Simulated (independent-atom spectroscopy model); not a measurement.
X-ray reflectivity of ZnO / Nb / SiO₂

Calculated: specular X-ray reflectivity by Parratt recursion with Névot-Croce roughness and Henke factors; no beam divergence or background; θ is the grazing angle of incidence, not 2θ. Photon energy 10000 eV; layers from the top.

```
layer  density (g/cm³)  thickness (nm)  roughness of its top (nm)
  ZnO             5.58            3.84                       0.53
   Nb             8.47            3.06                       0.78
 SiO₂              2.2       substrate                       0.28
```

(θ (°), log₁₀ R): (0.100, -0.03), (0.150, -0.06), (0.200, -0.19), (0.250, -0.36), (0.300, -0.57), (0.350, -0.84), (0.400, -1.18), (0.450, -1.60), (0.500, -2.15), (0.550, -2.79), (0.600, -2.85), (0.650, -2.59), (0.700, -2.46), (0.750, -2.45), (0.800, -2.53), (0.850, -2.68), (0.900, -2.90), (0.950, -3.22), (1.000, -3.70), (1.050, -4.52), (1.100, -4.80), (1.150, -4.15), (1.200, -3.88), (1.250, -3.79), (1.300, -3.81), (1.350, -3.91), (1.400, -4.10), (1.450, -4.37), (1.500, -4.71), (1.550, -4.98), (1.600, -4.92), (1.650, -4.73), (1.700, -4.61), (1.750, -4.56), (1.800, -4.59), (1.850, -4.68), (1.900, -4.82), (1.950, -5.02), (2.000, -5.24), (2.050, -5.42), (2.100, -5.48), (2.150, -5.43), (2.200, -5.38), (2.250, -5.36), (2.300, -5.38), (2.350, -5.45), (2.400, -5.55), (2.450, -5.68), (2.500, -5.81), (2.550, -5.92)

The reflectivity stays below one half from 0.25° on. Away from its ends the grid shows 4 minima deeper than 0.02 in log₁₀ R, and log₁₀ R is -5.9 at 2.55°.
